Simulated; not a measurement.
AgSbTe₂:
```yaml
crystal:
  lattice:
    - [2.17709, 1.25695, 6.97910]
    - [-2.17709, 1.25695, 6.97910]
    - [0.00000, -2.51389, 6.97910]
  atoms:
    - { symbol: Ag, position: [0.50000, 0.50000, 0.50000] }
    - { symbol: Sb, position: [0.00000, 0.00000, 0.00000] }
    - { symbol: Te, position: [0.24576, 0.24576, 0.24576] }
    - { symbol: Te, position: [0.75424, 0.75424, 0.75424] }
```

Relaxed with PBE.

Which orbitals make up the states near the Fermi level in PBE (plane waves, PAW)?

Within 0.5 eV of the Fermi level: Te 5p 51 %, Sb 5p 22 %, Ag 5s 9 %, Sb 5s 6 %, Ag 4d 5 %. Projections are on Löwdin-orthogonalised atomic valence shells; empty p or d shells of many metals are not among them.

Tabulate the density of states.

States/eV per cell of 4 atoms, in 0.25 eV bins, energy from the Fermi level.

| E (eV) | total | Te 5p | Ag 4d | Sb 5p |
|---|---|---|---|---|
| -7.85 | 0.20 | 0.03 | 0.00 | 0.00 |
| -7.60 | 0.01 | 0.00 | 0.00 | 0.00 |
| -7.35 | 0.00 | 0.00 | 0.00 | 0.00 |
| -7.10 | 0.00 | 0.00 | 0.00 | 0.00 |
| -6.85 | 0.00 | 0.00 | 0.00 | 0.00 |
| -6.60 | 0.00 | 0.00 | 0.00 | 0.00 |
| -6.35 | 0.00 | 0.00 | 0.00 | 0.00 |
| -6.10 | 0.00 | 0.00 | 0.00 | 0.00 |
| -5.85 | 0.00 | 0.00 | 0.00 | 0.00 |
| -5.60 | 0.01 | 0.00 | 0.00 | 0.00 |
| -5.35 | 1.89 | 0.95 | 0.33 | 0.48 |
| -5.10 | 2.82 | 1.41 | 0.58 | 0.66 |
| -4.85 | 6.05 | 2.15 | 2.76 | 0.92 |
| -4.60 | 9.40 | 2.14 | 6.45 | 0.56 |
| -4.35 | 7.89 | 1.28 | 5.96 | 0.21 |
| -4.10 | 11.57 | 1.02 | 10.16 | 0.19 |
| -3.85 | 6.48 | 0.80 | 5.16 | 0.31 |
| -3.60 | 4.53 | 1.28 | 2.42 | 0.43 |
| -3.35 | 3.84 | 1.61 | 1.24 | 0.68 |
| -3.10 | 3.60 | 1.69 | 0.87 | 0.76 |
| -2.85 | 3.15 | 1.55 | 0.61 | 0.75 |
| -2.60 | 2.90 | 1.51 | 0.47 | 0.69 |
| -2.35 | 2.81 | 1.59 | 0.35 | 0.63 |
| -2.10 | 3.09 | 1.83 | 0.31 | 0.64 |
| -1.85 | 2.96 | 1.90 | 0.25 | 0.53 |
| -1.60 | 2.25 | 1.54 | 0.19 | 0.30 |
| -1.35 | 2.81 | 1.99 | 0.23 | 0.31 |
| -1.10 | 2.76 | 2.02 | 0.23 | 0.25 |
| -0.85 | 2.75 | 2.02 | 0.26 | 0.22 |
| -0.60 | 2.19 | 1.62 | 0.21 | 0.14 |
| -0.35 | 1.19 | 0.82 | 0.09 | 0.09 |
| -0.10 | 1.22 | 0.75 | 0.09 | 0.16 |
| 0.15 | 0.55 | 0.13 | 0.01 | 0.23 |
| 0.40 | 0.88 | 0.20 | 0.01 | 0.41 |
| 0.65 | 1.52 | 0.42 | 0.02 | 0.69 |
| 0.90 | 2.64 | 0.83 | 0.04 | 1.14 |
| 1.15 | 2.37 | 0.78 | 0.03 | 1.10 |
| 1.40 | 2.44 | 0.85 | 0.03 | 1.21 |
| 1.65 | 3.36 | 1.20 | 0.05 | 1.64 |
| 1.90 | 2.61 | 1.03 | 0.05 | 1.20 |
| 2.15 | 2.42 | 1.01 | 0.05 | 1.05 |
| 2.40 | 1.94 | 0.85 | 0.04 | 0.82 |
| 2.65 | 1.39 | 0.63 | 0.03 | 0.59 |
| 2.90 | 1.15 | 0.53 | 0.02 | 0.48 |
| 3.15 | 0.56 | 0.26 | 0.01 | 0.23 |
| 3.40 | 0.41 | 0.02 | 0.00 | 0.00 |
| 3.65 | 1.17 | 0.13 | 0.00 | 0.03 |
| 3.90 | 2.57 | 0.36 | 0.01 | 0.11 |
| 4.15 | 2.93 | 0.43 | 0.01 | 0.16 |
| 4.40 | 3.06 | 0.47 | 0.01 | 0.20 |
| 4.65 | 3.15 | 0.53 | 0.01 | 0.24 |

Space group R-3m. The workflow started from a Materials Project entry (that database holds measured and hypothetical structures alike); the Crystallography Open Database files this formula in space group No. 166, but the cells were not matched. Whether it is the stable phase at ambient conditions was not checked. The cell was relaxed with PBE under the symmetry of its start; whether a distortion lowers the energy is not shown. No spin polarisation was allowed. Scalar-relativistic: spin–orbit coupling is off unless named, which matters more the heavier the elements.

Potentials: the later of the program's two PAW sets.
